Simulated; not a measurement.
AlRu (rock salt), relaxed with PBEsol (plane waves, PAW): a = b = c = 4.9298 Å, α = β = γ = 90.00°.

* **ΔH_f (eV/atom)**: 0.22
* **B₀ by P(V) fit (GPa)**: 156

Q: The same phase is relaxed and computed with r²SCAN in the same code. What are the cell and these values now?

A: a = b = c = 4.9373 Å, α = β = γ = 90.00°.

* **ΔH_f (eV/atom)**: 0.16
* **B₀ by P(V) fit (GPa)**: 155

Typed or built starts, not in the databases checked: AlRu, rock salt. Unstable at this level: AlRu, rock salt with PBEsol; AlRu, rock salt with r²SCAN. All cells were relaxed under the symmetry of their starts (and spin orders); stability against distortions was not tested throughout. Rows with no word on spin ran without spin polarisation. Scalar-relativistic: spin–orbit coupling is off unless named, which matters more the heavier the elements.

Potentials: the earlier of the program's two PAW sets. The files were generated under PBE; for other functionals the program regenerates the frozen cores, and for LDA and PBEsol the local potential too.

The program is a plane-wave DFT code.

Formation energies count from the lowest solids of the elements computed at the same level, not from gases.
